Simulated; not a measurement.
# Course of a relaxation: ZrHCl4

Recipe of this trial structure of ZrHCl4: species swapped into a database cell of NdAlCo4 (P-6m2, No. 187), with Zr on the Nd sites, H on the Al sites and Cl on the Co sites. Its size is a rough estimate.

```cif
data_structure
_symmetry_space_group_name_H-M 'P 1'
_symmetry_Int_Tables_number 1
_cell_length_a 6.0745
_cell_length_b 6.0745
_cell_length_c 4.4924
_cell_angle_alpha 90.000
_cell_angle_beta 90.000
_cell_angle_gamma 120.000
_cell_volume 143.56
loop_
_atom_site_label
_atom_site_type_symbol
_atom_site_fract_x
_atom_site_fract_y
_atom_site_fract_z
_atom_site_occupancy
Zr1 Zr 0.00000 0.00000 0.00000 1
H1 H 0.33333 0.66667 0.00000 1
Cl1 Cl 0.66667 0.33333 0.00000 1
Cl2 Cl 0.99146 0.49573 0.50000 1
Cl3 Cl 0.50427 0.49573 0.50000 1
Cl4 Cl 0.50427 0.00854 0.50000 1
```

Method: DFT PBE, scalar-relativistic, plane waves, PAW. Cutoff 420 eV, Gaussian smearing, Γ-centred meshes. Cell and atoms relax first on a coarse mesh and then on a finer one. In between, the cell is made exact in the group found at 0.06 Å. In metals the finer mesh still leaves noise of several meV/atom or more. The steps can't lower the symmetry of their start. Collinear spin is switched on along the way, since trial moments persisted in a coarse test.

Steps on the 3×3×4 mesh (6 atoms, 13 steps). The free energy counts from the last step; the plane-wave basis is renewed at times, which shifts energy and pressure.

| step | ΔF (meV/atom) | V (Å³/atom) | P (GPa) | largest force component (eV/Å) |
| --- | --- | --- | --- | --- |
| 1 | 534.7 | 23.93 | -3.70 | 1.184 |
| 2 | 418.2 | 21.52 | -1.94 | 0.396 |
| 3 | 359.8 | 19.65 | 1.12 | 0.350 |
| 4 | 256.4 | 19.51 | 0.61 | 0.271 |
| 5 | 147.7 | 19.08 | 1.89 | 0.427 |
| 6 | 83.8 | 19.34 | 1.59 | 0.256 |
| 7 | 41.6 | 19.51 | 1.92 | 0.393 |
| 8 | 18.4 | 20.25 | 0.91 | 0.233 |
| 9 | 10.6 | 21.19 | -0.48 | 0.084 |
| 10 | 9.8 | 21.08 | 0.02 | 0.011 |
| 11 | 1.9 | 21.08 | 0.40 | 0.011 |
| 12 | 0.1 | 21.53 | 0.05 | 0.006 |
| 13 | 0.0 | 21.53 | 0.05 | 0.006 |

The relaxed structure, after a last relaxation on the converged mesh:

```
Zr H Cl
1.0
     4.96139    0.00000    0.00000
    -2.48069    4.29669    0.00000
     0.00000    0.00000    6.75161
Zr H Cl
1 1 4
Direct
  0.00000 0.00000 0.00000
  0.33333 0.66667 0.00000
  0.66667 0.33333 0.00000
  0.00022 0.50011 0.50000
  0.49989 0.50011 0.50000
  0.49989 0.99978 0.50000
```

The symmetry stays P-6m2 (No. 187). The shortest distance goes from 2.82 Å (Cl–Cl) to 2.48 Å (Cl–Cl). The ratio c/a of the conventional cell changes by a factor of 1.84. The energy falls by about 0.58 eV/atom (the start's value is from the coarse mesh). Zr has 3 Cl at 2.86 Å and 3 H at 2.86 Å; around H lie 3 Zr at 2.86 Å, 3 Cl at 2.86 Å and 6 Cl at 3.67 Å; around Cl on a site of symmetry -6m2 lie 3 Zr at 2.86 Å, 3 H at 2.86 Å and 6 Cl at 3.67 Å; 1 more site not described.

- Volume per atom: 24.0 Å³
- Density: 2.7 g/cm³
- Formation energy: +0.38 eV/atom
- Gap on the 12×12×6 mesh of the 6-atom cell: 0 eV (a metal)
- Net moment per atom: 0.25 μB
- Moment by site: Zr 1.1 μB

Energies over the elements count from the elements' standard structures at the same level (Cl₂, H₂ as molecules), with no fitted energy shifts.

The last run used collinear spin and Gaussian smearing of 0.10 eV. Weakly bound directions are ill-defined at this level, which has no dispersion term. With hydrogen, zero-point motion can shift formation energies by some tens of meV/atom. The magnetic state reached may not be the lowest. A structure relaxed within its symmetry needn't be a true minimum. In all, the 5 runs took 8.2 min on 1 thread of Arm Neoverse V2, on a shared host. Another cell of ZrHCl4 relaxed alike, in P4/mmm, lies 1.45 eV/atom lower, so this cell isn't the stable form at this level. Site moments count only spheres around the atoms; the net moment includes the space between them.
